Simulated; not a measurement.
Polymorphs of Sn, each relaxed with DFT-PBEsol with PAW potentials:

A: β-Sn type (I4_1/amd)
a = 5.856 Å, b = 5.856 Å, c = 3.135 Å, α = 90.00°, β = 90.00°, γ = 90.00°

```json
[
 {"atom": "Sn", "site": "4a", "symmetry": "-4m2", "x": "0.0000", "y": "0.0000", "z": "0.0000"}
]
```

B: diamond (Fd-3m)
a = 6.5409 Å, b = 6.5409 Å, c = 6.5409 Å, α = 90.00°, β = 90.00°, γ = 90.00°

```csv
atom,site,symmetry,x,y,z
Sn,8a,-43m,0.0000,0.0000,0.0000
```

Rank these by energy per atom at 0 K (lowest first), as PBEsol gives it.

A (+0 meV/atom), B (+29 meV/atom)

Not the usual ambient phase: B. Yet B (grey tin) is the phase found stable at low temperature, so PBEsol puts the two in the wrong order at 0 K. All cells were relaxed under the symmetry of their starts (and spin orders); stability against distortions was not tested throughout. Scalar-relativistic: spin–orbit coupling is off unless named, which matters more the heavier the elements.

Energies hold the estimated change up to a 700 eV cutoff; steps of a few meV lie near the error of the meshes.

Potentials: the later of the program's two PAW sets.
